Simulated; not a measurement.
The relaxed structure here is a generated cell of W: the first start was made by placing the elements on the sites of a structure type, and the end was not matched to a known phase here, so it may be hypothetical. Known forms of W include space group No. 229.

A relaxed structure of W. Space group Fddd (No. 70), AFLOW prototype A_oF8_70_a. All values below come from r2SCAN (plane waves to 500 eV, PAW, scalar-relativistic).

Space group Fddd, origin choice 1 (No. 70); a = 2.6781 Å, b = 5.3891 Å, c = 9.0008 Å, α = β = γ = 90.00°

```
atom  site  symmetry       x       y       z
----  ----  --------  ------  ------  ------
W       8a       222  0.0000  0.0000  0.0000
```
(The calculation used a cell of 2 atoms; values per cell refer to that cell.)

```yaml
volume_per_atom: 16.24 Å³
band_gap: zero (metallic)
Density of states at the Fermi level: about 0.46 states/eV/atom (0.05 eV Fermi–Dirac broadening, 20×20×20 k-mesh)
shortest_distances: W–W 2.68 Å
k-mesh: 20×20×20
```

Band energies at high-symmetry points (eV from the Fermi level; labels of this space group; no spin-orbit coupling), from −5 eV up to 1.8 eV:

```csv
point,energies
Γ,-2.47 -2.15 -0.83 0.85 0.94 1.43 1.51
Y,-2.85 -2.85 -2.58 -2.58
T,-3.63 -3.63 0.40 0.40
Z,-2.15 -2.15 -1.57 -1.57 0.81 0.81
Σ0,-4.07 -3.91 -3.63 -3.02 -2.11 -0.91 0.96 1.73
U0,-4.07 -3.91 -3.63 -3.02 -2.11 -0.91 0.96 1.73
C0,-4.36 -4.36 -3.76 -3.76 -0.54 -0.54
A0,-4.36 -4.36 -3.76 -3.76 -0.54 -0.54
```

No spin polarisation in the result.

It was reached from a disturbed copy of a R-3m (No. 166) cell, against which it lies -0.69 eV/atom.
